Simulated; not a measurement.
Simulated powder pattern, Mo Kα, λ = 0.71073 Å (kinematic, ideal powder, no thermal factors, no anomalous dispersion; the 30 strongest lines at most, above 1 %, up to 2θ = 45°):

```csv
2θ (°),I/Imax (%)
7.33,100
11.98,15
14.68,14
16.97,1.5
18.50,10
22.10,2.5
24.09,2.4
25.57,3.0
28.00,1.1
30.55,2.8
32.05,2.2
35.15,1.3
36.48,2.0
37.26,2.3
39.52,1.8
43.06,1.1
```

The pattern belongs to a structure relaxed with DFT-PBE with PAW potentials.

Question: Pick the material that matches.
(A) NbO2, R-3m (Nb on 3a, O on 6c)
(B) C, Fd-3m (C on 8b, C on 32e)
(C) TiB2, P6/mmm (Ti on 1a, B on 2d)
(D) Be2C, fluorite or antifluorite type

Answer: B, C, Fd-3m (C on 8b, C on 32e)

Question: Give the lattice parameters.

Answer: a = 9.634 Å.

The start of the workflow was typed in or built on a structure type. Its sites differ from those of the usual phase in this space group: another stacking or structure type. Symmetry was held in the PBE relaxation; whether a distortion lowers the energy is not shown.

Potentials: the later of the program's two PAW sets.
